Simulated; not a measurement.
LiC$_{6}$ (Cmmm), relaxed and computed with several functionals (plane waves, PAW).

| functional | a (Å) | c (Å) | V (Å³/atom) | ΔH_f (eV/atom) | B₀ by P(V) fit (GPa) |
|---|---|---|---|---|---|
| r²SCAN | 2.496 | 3.582 | 8.25 | 0.02 | 75.7 |
| PBEsol | 2.498 | 3.562 | 8.21 | 0.01 | 70.1 |
| PBE | ___ | ___ | ___ | ___ | ___ |

Some entries are withheld; supply them.


- PBE, a (Å): 2.506
- PBE, c (Å): 3.648
- PBE, V (Å³/atom): 8.47
- PBE, ΔH_f (eV/atom): 0.04
- PBE, B₀ by P(V) fit (GPa): 70.0

Typed or built starts, not in the databases checked: LiC6, Cmmm (C on 4i, C on 4i, C on 4i, Li on 2c). All cells were relaxed under the symmetry of their starts (and spin orders); stability against distortions was not tested throughout.

Potentials: the later of the program's two PAW sets.

The program is a plane-wave DFT code.

Formation energies count from the lowest solids of the elements computed at the same level, not from gases.
